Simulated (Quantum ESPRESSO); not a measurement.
pw.x input (Quantum ESPRESSO 7.5; PBE, PseudoDojo stringent norm-conserving files, scalar-relativistic):

```
&CONTROL
  calculation = 'scf'
  pseudo_dir = './pseudo'
  outdir = './out'
  tprnfor = .true.
  tstress = .true.
/
&SYSTEM
  ibrav = 0
  nat = 6
  ntyp = 2
  ecutwfc = 104.0
  ecutrho = 416.0
  occupations = 'smearing'
  smearing = 'fd'
  degauss = 0.002
  nbnd = 79
/
&ELECTRONS
  conv_thr = 6e-10
/
ATOMIC_SPECIES
Se 78.9710 Se.upf
Hg 200.5920 Hg.upf
CELL_PARAMETERS angstrom
  4.275248069207   0.000000000000   0.000000000000
 -2.137624034603   3.702473435413   0.000000000000
  0.000000000000   0.000000000000   9.782064579000
ATOMIC_POSITIONS crystal
Se  -0.000000000000   0.526574494800   0.833333333000
Se   0.473425505200   0.473425505200   0.499999999667
Se   0.526574494800   0.000000000000   0.166666666333
Hg   0.000000000000   0.679419940800   0.333333333000
Hg   0.320580059200   0.320580059200   0.000000000000
Hg   0.679419940800   0.000000000000   0.666666666333
K_POINTS automatic
9 9 4 0 0 0
```

End of the output:

```

[...]
     the Fermi energy is    10.9265 ev
!    total energy              =   -3025.49707173 Ry
     estimated scf accuracy    <          4.3E-10 Ry
     smearing contrib. (-TS)   =      -0.00000001 Ry
     internal energy E=F+TS    =   -3025.49707172 Ry
     The total energy is F=E-TS. E is the sum of the following terms:
     one-electron contribution =   -2336.52639656 Ry
     hartree contribution      =    1107.51507300 Ry
     xc contribution           =    -337.64489768 Ry
     ewald contribution        =   -1458.84085048 Ry
     convergence has been achieved in   9 iterations
     Forces acting on atoms (cartesian axes, Ry/au):
     atom    1 type  1   force =     0.00017255   -0.00029887   -0.00000000
     atom    2 type  1   force =     0.00017255    0.00029887    0.00000000
     atom    3 type  1   force =    -0.00034511    0.00000000    0.00000000
     atom    4 type  2   force =     0.00001710   -0.00002962   -0.00000000
     atom    5 type  2   force =     0.00001710    0.00002962    0.00000000
     atom    6 type  2   force =    -0.00003420    0.00000000   -0.00000000
     Total force =     0.000601     Total SCF correction =     0.000101
     SCF correction compared to forces is large: reduce conv_thr to get better values
     Computing stress (Cartesian axis) and pressure
          total   stress  (Ry/bohr**3)                   (kbar)     P=       24.78
   0.00017096  -0.00000000   0.00000000           25.15       -0.00        0.00
  -0.00000000   0.00017096   0.00000000           -0.00       25.15        0.00
   0.00000000   0.00000000   0.00016347            0.00        0.00       24.05
```
In a gapped system the printed Fermi energy is only some level inside the gap.

Spin-orbit coupling is not included.

Geometry relaxed with PBE+D3(BJ).
